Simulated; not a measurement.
BN in space group P6_3/mmc (No. 194; B on 2b, N on 2d), plane-wave PAW PBE+D3(BJ), all energies at zero smearing, with the estimated change up to a 700 eV cutoff added, with one set of potentials and settings (totals compare only within such a set). Cell of 4 atoms (2 B, 2 N): -1085.379 eV.

| element | reference phase | E (eV/atom) |
|---|---|---|
| B | R-3m, 12 atoms in the cell | -156.1236 |
| N | P4_2/mnm, 4 atoms in the cell | -384.0790 |

Formation energy per atom, worked out: (-1085.379 − 2×(-156.1236) − 2×(-384.0790))/4 = -1.243 eV/atom (-120 kJ per mol of atoms), at 0 K, without zero-point energy or fitted corrections.

The start of the workflow was typed in or built on a structure type. Its sites differ from those of the usual phase in this space group: another stacking or structure type. The cell was relaxed with PBE+D3(BJ) under the symmetry of its start; its stability against distortions is not shown here. The volume moved by 54 % from the start of the relaxation. The references are the lowest solids computed at this level, not always the standard phases (solids in place of the gases).

Potentials: the later of the program's two PAW sets.
